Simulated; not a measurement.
Question: Each is relaxed and computed with DFT-r²SCAN with PAW potentials. Which is the only one with a gap?
(A) Cd2P3I, C2/c (Cd on 8f, P on 4e, P on 8f, I on 4e)
(B) TbP, rock salt
(C) CoMoP, Pnma (Co on 4c, Mo on 4c, P on 4c)
(D) InPPd5, P4/mmm (In on 1c, P on 1b, Pd on 4i, Pd on 1a)

Answer: A, Cd2P3I, C2/c (Cd on 8f, P on 4e, P on 8f, I on 4e). Cd2P3I: gap 1.41 eV (indirect); TbP: metal; CoMoP: metal; InPPd5: metal. The 4f shell is in the valence, and the state reached may lie above the lowest one. Spin orders computed, not proven ground states: TbP, rock salt ferromagnetic. Standing as an ambient phase not checked: Cd2P3I, C2/c (Cd on 8f, P on 4e, P on 8f, I on 4e); TbP, rock salt; CoMoP, Pnma (Co on 4c, Mo on 4c, P on 4c); InPPd5, P4/mmm (In on 1c, P on 1b, Pd on 4i, Pd on 1a). All cells were relaxed under the symmetry of their starts (and spin orders); stability against distortions was not tested throughout. Rows with no word on spin ran without spin polarisation. No Hubbard U is applied. Spin–orbit coupling is left out wherever it is not named.

Potentials: the later of the program's two PAW sets.
